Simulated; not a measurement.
Input:

Input:
```yaml
crystal:
  lattice:
    - [2.0972693812, 1.2108590418, 9.4708824787]
    - [-2.0972693812, 1.2108590418, 9.4708824787]
    - [0.0, -2.4217180836, 9.4708824787]
  atoms:
    - { symbol: Bi, position: [0.4066913873, 0.4066913873, 0.4066913873] }
    - { symbol: Bi, position: [0.5933086127, 0.5933086127, 0.5933086127] }
    - { symbol: Te, position: [0.0, 0.0, 0.0] }
    - { symbol: Se, position: [0.7933141606, 0.7933141606, 0.7933141606] }
    - { symbol: Se, position: [0.2066858394, 0.2066858394, 0.2066858394] }
kpoints:
  mp_grid: { grid: [8, 8, 8] }
basis: { xc_grid: 2 }
hamiltonian:
  xc: lda
  pseudopotentials: { kind: paw }
scf:
  occupations: { method: gaussian, width: 0.01 }
relax:
  f_tol: 0.002
  max_steps: 60
  cell: { stress_tol: 0.008 }
output: { eigenvalues: true }
```

Output (shortened):

```
basis.fft_grid_basis auto: the FFT boxes are laid along the combinations [[1, 0, -1], [0, 1, -1], [0, 0, 1]] of the cell's own vectors, 4.195, 4.195 and 9.776 …
Pseudopotential: Bi, paw, valence charge 15
Pseudopotential: Te, paw, valence charge 16
Pseudopotential: Se, paw, valence charge 16
Functional definition: SPW92
Crystal: 5 atoms, lattice volume = 144.308 Å³
Basis set: ecut = 420 eV, 2779 PW (Γ), FFT grids on a1−a3, a2−a3, a3, exchange–correlation on 60×60×144 points (8 copies of the dense FFT grid, shifted against one another)
Bands: 47, of which v1, the nominal top of the filled ones, is band 39 counted from 1 (38 counted from 0)
Symmetry: 12 space group operations
Space group: R-3m (ITA 166), of the structure as read, at distance tolerance 5.2e-5 Å
k-points: 65 of 512
SCF iter   1: F=—  HF=-41766.882751 eV  |F-HF|=—  |Δ(HF+E_count)|=         —  Δρ=4.24e-3  dr2=2.20e-2  ethr=1.77e-3  ⟨swp⟩=7.8  Hψ=13103  notcnv=0
preconditioner: auto → Resta (q_TF=auto, 2.462 Å⁻¹)
SCF iter   2: F=—  HF=-41766.875564 eV  |F-HF|=—  |Δ(HF+E_count)|=   7.19e-3  Δρ=2.40e-3  dr2=4.97e-3  ethr=2.82e-5  ⟨swp⟩=3.2  Hψ=4712  notcnv=0  defer=106
SCF iter   3: F=—  HF=-41766.874663 eV  |F-HF|=—  |Δ(HF+E_count)|=   9.01e-4  Δρ=7.21e-4  dr2=3.03e-3  ethr=6.37e-6  ⟨swp⟩=3.0  Hψ=5465  notcnv=0  defer=106
SCF iter   4: F=—  HF=-41766.874246 eV  |F-HF|=—  |Δ(HF+E_count)|=   4.17e-4  Δρ=2.35e-4  dr2=8.98e-5  ethr=3.89e-6  ⟨swp⟩=2.0  Hψ=3550  notcnv=0  defer=106
SCF iter   5: F=—  HF=-41766.874241 eV  |F-HF|=—  |Δ(HF+E_count)|=   5.71e-6  Δρ=6.38e-5  dr2=4.31e-6  ethr=1.15e-7  ⟨swp⟩=2.0  Hψ=5484  notcnv=0  defer=106
SCF iter   6: F=—  HF=-41766.874237 eV  |F-HF|=—  |Δ(HF+E_count)|=   3.54e-6  Δρ=1.98e-5  dr2=7.16e-7  ethr=5.53e-9  ⟨swp⟩=2.0  Hψ=5484  notcnv=0  defer=106
SCF iter   7: F=-41766.874237 eV  HF=-41766.874237 eV  |F-HF|=1.72e-8  |Δ(HF+E_count)|=   1.14e-7  Δρ=5.42e-6  dr2=6.93e-8  ethr=1.28e-10  ⟨swp⟩=9.6  Hψ=16000  notcnv=0
SCF 1 converged in 7 iterations: F = -41766.874237 eV  dr2 = 6.93e-8
relax step   1: F+E_penalty+E_count = -41766.87423730 eV  Δ(F+E_penalty+E_count) = +0.000e0 eV  max|allowed force component| = 1.767e-2 eV/Å  Δτ_max = 0.0000 Å  P = -0.029 GPa  Ω = 144.308 Å³  (7 SCF iters, dr2 threshold 1.00e-7 eV, accepted)
Crystal: 5 atoms, lattice volume = 144.253 Å³
iter 1 solved again at ethr=1.18e-7 eV; its pass at ethr=3.10e-3 eV (dr2=9.17e-5 eV) is discarded
SCF iter   1: F=—  HF=-41766.874245 eV  |F-HF|=—  |Δ(HF+E_count)|=         —  Δρ=2.17e-4  dr2=9.08e-5  ethr=1.18e-7  ⟨swp⟩=2.9  Hψ=14066  notcnv=0
preconditioner: auto → Resta (q_TF=auto, 2.463 Å⁻¹)
SCF iter   2: F=—  HF=-41766.874225 eV  |F-HF|=—  |Δ(HF+E_count)|=   2.00e-5  Δρ=8.80e-5  dr2=1.98e-5  ethr=1.16e-7  ⟨swp⟩=2.0  Hψ=3542  notcnv=0
SCF iter   3: F=—  HF=-41766.874233 eV  |F-HF|=—  |Δ(HF+E_count)|=   7.44e-6  Δρ=4.50e-5  dr2=4.34e-6  ethr=2.54e-8  ⟨swp⟩=2.3  Hψ=4164  notcnv=0
SCF iter   4: F=—  HF=-41766.874225 eV  |F-HF|=—  |Δ(HF+E_count)|=   7.48e-6  Δρ=1.23e-5  dr2=4.60e-7  ethr=5.56e-9  ⟨swp⟩=2.0  Hψ=5213  notcnv=0
SCF iter   5: F=-41766.874225 eV  HF=-41766.874225 eV  |F-HF|=1.04e-8  |Δ(HF+E_count)|=   4.26e-8  Δρ=3.06e-6  dr2=1.68e-8  ethr=2.50e-11  ⟨swp⟩=4.5  Hψ=14028  notcnv=0
SCF 2 converged in 5 iterations: F = -41766.874225 eV  dr2 = 1.68e-8
relax step   2: F+E_penalty+E_count = -41766.87422514 eV  Δ(F+E_penalty+E_count) = +1.216e-5 eV  max|allowed force component| = 2.396e-2 eV/Å  Δτ_max = 0.0032 Å  P = +0.056 GPa  Ω = 144.253 Å³  energy of the carried Pulay correction = +1.056e-5 eV  (5 SCF …
Crystal: 5 atoms, lattice volume = 144.309 Å³
iter 1 solved again at ethr=2.90e-8 eV; its pass at ethr=3.10e-3 eV (dr2=2.26e-5 eV) is discarded
SCF iter   1: F=—  HF=-41766.874305 eV  |F-HF|=—  |Δ(HF+E_count)|=         —  Δρ=1.10e-4  dr2=2.16e-5  ethr=2.90e-8  ⟨swp⟩=3.0  Hψ=14551  notcnv=0
preconditioner: auto → Resta (q_TF=auto, 2.462 Å⁻¹)
SCF iter   2: F=—  HF=-41766.874301 eV  |F-HF|=—  |Δ(HF+E_count)|=   3.43e-6  Δρ=4.98e-5  dr2=5.50e-6  ethr=2.77e-8  ⟨swp⟩=2.0  Hψ=3503  notcnv=0
SCF iter   3: F=—  HF=-41766.874293 eV  |F-HF|=—  |Δ(HF+E_count)|=   8.20e-6  Δρ=2.12e-5  dr2=1.76e-6  ethr=7.05e-9  ⟨swp⟩=2.2  Hψ=5167  notcnv=0
SCF iter   4: F=—  HF=-41766.874293 eV  |F-HF|=—  |Δ(HF+E_count)|=   2.65e-7  Δρ=7.66e-6  dr2=1.92e-7  ethr=2.26e-9  ⟨swp⟩=2.6  Hψ=5437  notcnv=0
SCF iter   5: F=—  HF=-41766.874293 eV  |F-HF|=—  |Δ(HF+E_count)|=   1.46e-8  Δρ=2.31e-6  dr2=9.75e-9  ethr=2.46e-10  ⟨swp⟩=1.4  Hψ=3160  notcnv=0
SCF iter   6: F=—  HF=-41766.874293 eV  |F-HF|=—  |Δ(HF+E_count)|=   1.34e-9  Δρ=7.08e-7  dr2=7.60e-10  ethr=1.25e-11  ⟨swp⟩=2.0  Hψ=5590  notcnv=0
SCF iter   7: F=—  HF=-41766.874293 eV  |F-HF|=—  |Δ(HF+E_count)|=  4.37e-10  Δρ=2.03e-7  dr2=6.49e-11  ethr=1.00e-12  ⟨swp⟩=2.0  Hψ=5589  notcnv=0
SCF iter   8: F=—  HF=-41766.874293 eV  |F-HF|=—  |Δ(HF+E_count)|=  2.91e-11  Δρ=5.42e-8  dr2=5.08e-12  ethr=1.00e-12  ⟨swp⟩=1.0  Hψ=3055  notcnv=0
SCF iter   9: F=-41766.874293 eV  HF=-41766.874293 eV  |F-HF|=1.46e-11  |Δ(HF+E_count)|=  1.46e-11  Δρ=1.40e-8  dr2=3.57e-13  ethr=1.00e-12  ⟨swp⟩=6.0  Hψ=13025  notcnv=0
SCF 3 converged in 9 iterations: F = -41766.874293 eV  dr2 = 3.57e-13
relax step   3: F+E_penalty+E_count = -41766.87429264 eV  Δ(F+E_penalty+E_count) = -5.534e-5 eV  max|allowed force component| = 2.468e-3 eV/Å  Δτ_max = 0.0018 Å  P = +0.000 GPa  Ω = 144.309 Å³  energy of the carried Pulay correction = -2.905e-7 eV  (9 SCF iters, accepted)
Crystal: 5 atoms, lattice volume = 144.331 Å³
iter 1 solved again at ethr=1.39e-8 eV; its pass at ethr=3.10e-3 eV (dr2=1.08e-5 eV) is discarded
SCF iter   1: F=—  HF=-41766.874298 eV  |F-HF|=—  |Δ(HF+E_count)|=         —  Δρ=4.49e-5  dr2=1.07e-5  ethr=1.39e-8  ⟨swp⟩=2.7  Hψ=13367  notcnv=0
preconditioner: auto → Resta (q_TF=auto, 2.462 Å⁻¹)
SCF iter   2: F=—  HF=-41766.874280 eV  |F-HF|=—  |Δ(HF+E_count)|=   1.85e-5  Δρ=2.11e-5  dr2=1.24e-6  ethr=1.37e-8  ⟨swp⟩=2.0  Hψ=3418  notcnv=0
SCF iter   3: F=—  HF=-41766.874290 eV  |F-HF|=—  |Δ(HF+E_count)|=   1.08e-5  Δρ=1.04e-5  dr2=1.56e-7  ethr=1.59e-9  ⟨swp⟩=2.6  Hψ=5210  notcnv=0
SCF iter   4: F=—  HF=-41766.874290 eV  |F-HF|=—  |Δ(HF+E_count)|=   3.15e-8  Δρ=2.72e-6  dr2=1.17e-8  ethr=2.00e-10  ⟨swp⟩=2.0  Hψ=5386  notcnv=0
SCF iter   5: F=—  HF=-41766.874290 eV  |F-HF|=—  |Δ(HF+E_count)|=  2.26e-10  Δρ=8.96e-7  dr2=1.29e-9  ethr=1.50e-11  ⟨swp⟩=2.0  Hψ=5590  notcnv=0
SCF iter   6: F=-41766.874290 eV  HF=-41766.874290 eV  |F-HF|=4.37e-11  |Δ(HF+E_count)|=  8.00e-11  Δρ=1.94e-7  dr2=7.78e-11  ethr=1.00e-12  ⟨swp⟩=5.0  Hψ=11532  notcnv=0
SCF 4 converged in 6 iterations: F = -41766.874290 eV  dr2 = 7.78e-11
relax step   4: F+E_penalty+E_count = -41766.87429036 eV  Δ(F+E_penalty+E_count) = +2.276e-6 eV  max|allowed force component| = 5.297e-4 eV/Å  Δτ_max = 0.0007 Å  P =  0.000 GPa  Ω = 144.331 Å³  energy of the carried Pulay correction = -4.568e-6 eV  (6 SCF …
Crystal: 5 atoms, lattice volume = 144.331 Å³
iter 1 solved again at ethr=6.53e-8 eV; its pass at ethr=3.10e-3 eV (dr2=5.09e-5 eV) is discarded
SCF iter   1: F=—  HF=-41766.874306 eV  |F-HF|=—  |Δ(HF+E_count)|=         —  Δρ=7.29e-7  dr2=4.26e-10  ethr=6.53e-8  ⟨swp⟩=4.4  Hψ=23044  notcnv=0
preconditioner: auto → Resta (q_TF=auto, 2.462 Å⁻¹)
SCF iter   2: F=—  HF=-41766.874298 eV  |F-HF|=—  |Δ(HF+E_count)|=   7.86e-6  Δρ=4.01e-7  dr2=3.14e-10  ethr=1.00e-12  ⟨swp⟩=4.1  Hψ=9644  notcnv=0
SCF iter   3: F=—  HF=-41766.874298 eV  |F-HF|=—  |Δ(HF+E_count)|=  3.64e-11  Δρ=2.44e-7  dr2=3.41e-11  ethr=1.00e-12  ⟨swp⟩=1.0  Hψ=3055  notcnv=0
SCF iter   4: F=—  HF=-41766.874298 eV  |F-HF|=—  |Δ(HF+E_count)|=  7.28e-12  Δρ=8.26e-8  dr2=5.82e-12  ethr=1.00e-12  ⟨swp⟩=1.0  Hψ=3055  notcnv=0
SCF iter   5: F=-41766.874298 eV  HF=-41766.874298 eV  |F-HF|=1.46e-11  |Δ(HF+E_count)|=  1.46e-11  Δρ=1.85e-8  dr2=1.05e-12  ethr=1.00e-12  ⟨swp⟩=5.1  Hψ=14384  notcnv=0
SCF 5 converged in 5 iterations: F = -41766.874298 eV  dr2 = 1.05e-12
relax step   5: F+E_penalty+E_count = -41766.87429828 eV  Δ(F+E_penalty+E_count) = -7.923e-6 eV  max|allowed force component| = 5.320e-4 eV/Å  Δτ_max = 0.0000 Å  P =  0.000 GPa  Ω = 144.331 Å³  stress off target by 9.55e-4 GPa  SCF on the basis re-selected at …
basis re-selected at this cell: Δ(F+E_penalty+E_count) = -7.923e-6 eV, ΔP = +0.000 GPa vs the last step
the relaxation is at rest under the 12 symmetry operations that the run kept from its start: a minimum is not shown …
SCF converged after 5 iterations
Stability not checked: this state was not tested for a lower state beside it, because too few of the mixer's solves of this state at the end of the SCF gave a …
Free energy (F): -41766.874298 eV
Harris-Foulkes:  -41766.874298 eV  (|F-HF|=1.46e-11)
Internal energy: -41766.874298 eV  (E = F + TS)
E sigma→0 (E₀):  -41766.874298 eV
Fermi energy:    9.694260 eV
--- Per-component energies (eV) ---
  E_band       = -1200.547185
  E_kinetic    = 1025.757094
  E_local      = -9003.551317  (includes V_loc(G=0)·N_el)
  E_nonlocal   = -351.749784
  E_hartree    = 4128.417403
  E_xc         = -634.393629
  E_vxc        = -593.874613  (∫ρ·V_xc dr)
  E_paw        = -28869.118726  (= ΣΔE_a)
  E_vpaw       = -533.960971  (= ΣTr[D̂ρ^β])
  E_aug_tail   = -0.002404  (compensation charges beyond the density's cutoff)
  E_ewald      = -8067.336551
  E_core_change = 5.103616  (= ΣΔE_core)
  E_smearing   =  0.000000  (= −TS)
  E_closure    = 0.000000  (closes the sum)
  Σ components = -41766.874298   (vs F -41766.874298, Δ=0.00e0)
  [band-id]    e_kinetic+e_local+e_nonlocal+2·e_hartree+e_vxc+e_vpaw+e_augmentation_tail = -1200.547190   (vs E_band -1200.547185, Δ=-5.21e-6)
--- Forces (eV/Å), atoms counted from 1 ---
  atom   1  Bi     0.00000000     0.00000000     0.00053201
  atom   2  Bi     0.00000000     0.00000000    -0.00053201
  atom   3  Te     0.00000000     0.00000000     0.00000000
  atom   4  Se     0.00000000     0.00000000     0.00010424
  atom   5  Se     0.00000000     0.00000000    -0.00010424
  max |Σ_I F_I| component: 0.0 eV/Å
--- Stress (GPa, compression-positive) ---
       -0.000955       0.000000       0.000000
        0.000000      -0.000955       0.000000
        0.000000       0.000000       0.000538
  P = ⅓ Tr σ = -0.0005 GPa (-0.005 kbar)
--- Band table (eV; the first three rows and the last of 65) ---
  k-point 0: bands = ["-38.1949", "-38.1949", "-38.1945", "-38.1945", "-38.1852", "-38.1852", "-38.1839", "-38.1839", "-38.1806", "-38.1800", "-26.8516", "-26.8419", "-26.8419", "-26.7959", "-26.7959", "-13.5309", "-13.5309", "-13.5288", "-13.5288", …
  k-point 1: bands = ["-38.1949", "-38.1949", "-38.1945", "-38.1944", "-38.1853", "-38.1852", "-38.1840", "-38.1839", "-38.1806", "-38.1800", "-26.8514", "-26.8420", "-26.8420", "-26.7959", "-26.7956", "-13.5336", "-13.5313", "-13.5284", "-13.5263", …
  k-point 2: bands = ["-38.1949", "-38.1949", "-38.1944", "-38.1943", "-38.1854", "-38.1852", "-38.1841", "-38.1838", "-38.1805", "-38.1800", "-26.8511", "-26.8423", "-26.8420", "-26.7959", "-26.7949", "-13.5405", "-13.5378", "-13.5239", "-13.5216", …
  k-point 64: bands = ["-38.1949", "-38.1949", "-38.1945", "-38.1945", "-38.1852", "-38.1852", "-38.1839", "-38.1839", "-38.1806", "-38.1800", "-26.8516", "-26.8419", "-26.8419", "-26.7959", "-26.7959", "-13.5309", "-13.5309", "-13.5288", "-13.5288", …
--- Relaxed structure (4 steps of the walk, 3 accepted, 1 SCFs on fresh bases) ---
  F+E_penalty+E_count = -41766.87429828 eV   max|allowed force component| = 5.320e-4 eV/Å   (the final SCF, on the basis selected at the relaxed cell)
  cell:  # Å, volume = 144.3314 Å³
    - [2.097844993551993, 1.2111913717453513, 9.467238632891169]
    - [-2.097844993551993, 1.2111913717453513, 9.467238632891169]
    - [0.0, -2.4223827434907026, 9.467238632891169]
  atoms:
    - { symbol: Bi, position: [0.40670990388457706, 0.40670990388457706, 0.40670990388457706] }
    - { symbol: Bi, position: [0.5932900961154233, 0.5932900961154233, 0.5932900961154233] }
    - { symbol: Te, position: [0.0, 0.0, 0.0] }
    - { symbol: Se, position: [0.7932248223542538, 0.7932248223542538, 0.7932248223542538] }
    - { symbol: Se, position: [0.20677517764574638, 0.20677517764574638, 0.20677517764574638] }
```

Cost: roughly 70 core-seconds on shared cores.

The first step of the workflow began from a Materials Project structure, measured or hypothetical; the Crystallography Open Database files this formula in space group No. 166, but the cells were not matched. Its standing as an ambient phase is unchecked. Symmetry was held in the LDA relaxation; its stability against distortions is not shown here. A crystal of weakly bound layers computed without a dispersion correction: the cell and the soft elastic constants depend strongly on that. Scalar-relativistic: spin–orbit coupling is off unless named, which matters more the heavier the elements.

Potentials: the later of the program's two PAW sets.

The program is a plane-wave DFT code.
